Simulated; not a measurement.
A starting guess for SiNi₂:

```xyz
12
Lattice="4.9900 0.0000 0.0000 0.0000 3.7200 0.0000 0.0000 0.0000 7.0300" Properties=species:S:1:pos:R:3 pbc="T T T"
Si     1.4271     2.7900     4.3164
Si     3.5629     0.9300     2.7136
Si     1.0679     0.9300     0.8014
Si     3.9221     2.7900     6.2286
Ni     4.7804     2.7900     1.4271
Ni     0.2096     0.9300     5.6029
Ni     2.7046     0.9300     4.9421
Ni     2.2854     2.7900     2.0879
Ni     4.1167     2.7900     3.9579
Ni     0.8732     0.9300     3.0721
Ni     3.3683     0.9300     0.4429
Ni     1.6218     2.7900     6.5871
```

Spin-polarised; directions of the starting spins, atom by atom: 0 0 0 0 ↑ ↑ ↑ ↑ ↑ ↑ ↑ ↑.

Question: What pressure and largest force component does plane-wave PAW PBE find here?

Answer: 3.4 GPa and 0.26 eV/Å.

Question: Cell and atoms are relaxed under the start's symmetry. What changes?

Answer: The volume grows by 1.5 % and the energy changes by -4 meV/atom; space group Pnma. Structure at the end of this first relaxation, on a coarse k-mesh:
```xyz
12
Lattice="4.9955 0.0000 0.0000 0.0000 3.7438 0.0000 0.0000 0.0000 7.0793" Properties=species:S:1:pos:R:3 pbc="T T T"
Si     1.4433     2.8079     4.3436
Si     3.5522     0.9360     2.7357
Si     1.0545     0.9360     0.8040
Si     3.9410     2.8079     6.2754
Ni     4.7937     2.8079     1.4539
Ni     0.2018     0.9360     5.6254
Ni     2.6995     0.9360     4.9936
Ni     2.2960     2.8079     2.0857
Ni     4.1419     2.8079     3.9694
Ni     0.8536     0.9360     3.1100
Ni     3.3513     0.9360     0.4297
Ni     1.6442     2.8079     6.6496
```

The cell was relaxed with PBE under the symmetry of its start. The workflow began spin-polarised and lost its moments.

Potentials: the later of the program's two PAW sets.
